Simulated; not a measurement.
### Question
PbF4 in space group I4/mmm (No. 139; Pb on 2a, F on 4e, F on 4c) is relaxed with r²SCAN (plane waves, PAW). What lattice parameters of the conventional cell result?

### Answer
a = 4.294 Å, c = 7.963 Å.

### Question
Give the free coordinates with the occupied sites.

### Answer
In one choice of origin and axes:

```csv
atom,site,symmetry,x,y,z
Pb,2a,4/mmm,0.0000,0.0000,0.0000
F,4e,4mm,0.0000,0.0000,0.2474
F,4c,mmm.,0.0000,0.5000,0.0000
```

### Question
Is it a metal or does it have a gap at this level?

### Answer
A gap of 2.72 eV, indirect.

The first step of the workflow began from a Materials Project structure, measured or hypothetical; the Crystallography Open Database files this formula in space group No. 139, but the cells were not matched. Whether it is the stable phase at ambient conditions was not checked. Symmetry was held in the r²SCAN relaxation; its stability against distortions is not shown here. A crystal of weakly bound layers computed without a dispersion correction: the cell and the soft elastic constants depend strongly on that. Scalar-relativistic: spin–orbit coupling is off unless named, which matters more the heavier the elements.

Potentials: the later of the program's two PAW sets.
